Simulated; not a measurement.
Data:

CsPbCl3:
```xyz
5
Lattice="5.7334 0.0000 0.0000 0.0000 5.7334 0.0000 0.0000 0.0000 5.7334" Properties=species:S:1:pos:R:3 pbc="T T T"
Cs     0.0000     0.0000     0.0000
Pb     2.8667     2.8667     2.8667
Cl     0.0000     2.8667     2.8667
Cl     2.8667     0.0000     2.8667
Cl     2.8667     2.8667     0.0000
```

This is the PBE-relaxed structure.

Task: All from plane-wave PAW PBE, unless another level is named. Predict the Bader charges.

Result: Cs +0.90, Pb +1.27, Cl -0.72 e.

Task: And the electronic dielectric constant ε∞ (DFPT)?

Result: 3.70.

Space group Pm-3m (cubic perovskite). This is a known high-temperature phase of the composition, computed here at zero pressure and temperature. Symmetry was held in the PBE relaxation; phonons on a q-mesh show weakly imaginary modes. Spin–orbit coupling is left out wherever it is not named.

Potentials: the later of the program's two PAW sets.
